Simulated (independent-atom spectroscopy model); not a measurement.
## X-ray reflectivity of CuO / Cr / Zr / SiC

Simulated: specular X-ray reflectivity by Parratt recursion with Névot-Croce roughness and Henke factors; no beam divergence or background; θ is the grazing angle of incidence, not 2θ. Photon energy 8047.8 eV; layers from the top.

```csv
layer,density (g/cm³),thickness (nm),roughness of its top (nm)
CuO,5.81,2.6,0.23
Cr,7.17,8.51,0.75
Zr,6.09,1.82,0.17
SiC,3.21,substrate,0.61
```

(θ (°), log₁₀ R): (0.100, -0.01), (0.150, -0.02), (0.200, -0.03), (0.250, -0.05), (0.300, -0.11), (0.350, -0.23), (0.400, -0.48), (0.450, -0.96), (0.500, -1.71), (0.550, -2.19), (0.600, -1.99), (0.650, -2.00), (0.700, -2.21), (0.750, -2.60), (0.800, -3.11), (0.850, -3.29), (0.900, -3.14), (0.950, -3.10), (1.000, -3.19), (1.050, -3.37), (1.100, -3.51), (1.150, -3.57), (1.200, -3.59), (1.250, -3.66), (1.300, -3.75), (1.350, -3.81), (1.400, -3.79), (1.450, -3.74), (1.500, -3.74), (1.550, -3.83), (1.600, -4.01), (1.650, -4.25), (1.700, -4.36), (1.750, -4.25), (1.800, -4.12), (1.850, -4.08), (1.900, -4.15), (1.950, -4.34), (2.000, -4.65), (2.050, -4.91), (2.100, -4.80), (2.150, -4.59), (2.200, -4.49), (2.250, -4.51), (2.300, -4.65), (2.350, -4.91), (2.400, -5.23), (2.450, -5.30), (2.500, -5.09), (2.550, -4.92), (2.600, -4.87), (2.650, -4.93), (2.700, -5.09), (2.750, -5.35), (2.800, -5.60), (2.850, -5.59), (2.900, -5.40), (2.950, -5.26), (3.000, -5.23), (3.050, -5.29)

The reflectivity stays below one half from 0.4° on. Away from its ends the grid shows 7 minima deeper than 0.02 in log₁₀ R, and log₁₀ R is -5.3 at 3.05°.
